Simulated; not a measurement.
### Question
Each is relaxed and computed with an electronic-structure code at the r²SCAN level (PAW). Which is the only metal?
(A) SiC, zinc blende
(B) YSi3Ir, I4mm (Y on 2a, Si on 2a, Si on 4b, Ir on 2a)
(C) SiGe, wurtzite
(D) SiO2, rutile

### Answer
B, YSi3Ir, I4mm (Y on 2a, Si on 2a, Si on 4b, Ir on 2a). YSi3Ir: metal; SiO2: gap 6.51 eV (direct); SiC: gap 1.71 eV (indirect); SiGe: gap 0.66 eV (indirect). Not the usual ambient phase: SiO2, rutile. Standing as an ambient phase not checked: YSi3Ir, I4mm (Y on 2a, Si on 2a, Si on 4b, Ir on 2a); SiGe, wurtzite. All cells were relaxed under the symmetry of their starts (and spin orders); stability against distortions was not tested throughout. Rows with no word on spin ran without spin polarisation. Scalar-relativistic: spin–orbit coupling is off unless named, which matters more the heavier the elements.

Potentials: the later of the program's two PAW sets.
